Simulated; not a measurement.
Ce:
```
Ce
1.0
    2.79954     1.61953     0.00000
   -2.79954     1.61953     0.00000
   -1.86975     0.00000     2.64491
Ce
1
Direct
  0.00000   0.00000   0.50000
```

Relaxed with PBEsol. Special points in fractions of this cell's reciprocal vectors: Γ (0.000, 0.000, 0.000); C (0.375, 0.375, 0.000); C2 (-0.375, 0.625, 0.000); Y2 (-0.500, 0.500, 0.000); M2 (-0.500, 0.500, 0.500); D (-0.250, 0.750, 0.500); D2 (0.250, 0.250, 0.500); A (0.000, 0.000, 0.500); L2 (0.000, 0.500, 0.500); V2 (0.000, 0.500, 0.000).

Task: List the band energies nearest the Fermi level at these points for DFT-PBEsol with PAW potentials.

Result: In eV from the Fermi level; about four levels below and three above (degenerate sets whole), none deeper than 8.9 eV; points with the same levels are listed once.

```json
[
 {"k": "Γ", "below": "-2.63 -0.32", "above": "0.40 0.40 0.40"},
 {"k": "C", "below": "-2.48 -0.52", "above": "0.49 0.65 0.66"},
 {"k": "Y2", "below": "-3.32 -2.66", "above": "0.53 0.69 0.69"},
 {"k": "M2", "below": "-2.26 -0.22", "above": "0.48 0.48 0.87"},
 {"k": "D", "below": "-1.34 -0.01 -0.01", "above": "0.18 0.78 0.78"},
 {"k": "L2", "below": "-3.31 -2.65", "above": "0.54 0.69 0.69"}
]
```

Space group I4/mmm (nearly fcc (Cu type)). The cell lies within 0.08 Å of space group Fm-3m (fcc (Cu type)), so the lower symmetry may be a remainder of the relaxation. The PBEsol relaxation kept the symmetry of its start. No spin polarisation was allowed. The 4f shell is in the valence. No Hubbard U is applied. Point labels and valley counts follow the cell and symmetry of the run, lower than the named group. Scalar-relativistic: spin–orbit coupling is off unless named, which matters more the heavier the elements.

Potentials: the later of the program's two PAW sets.
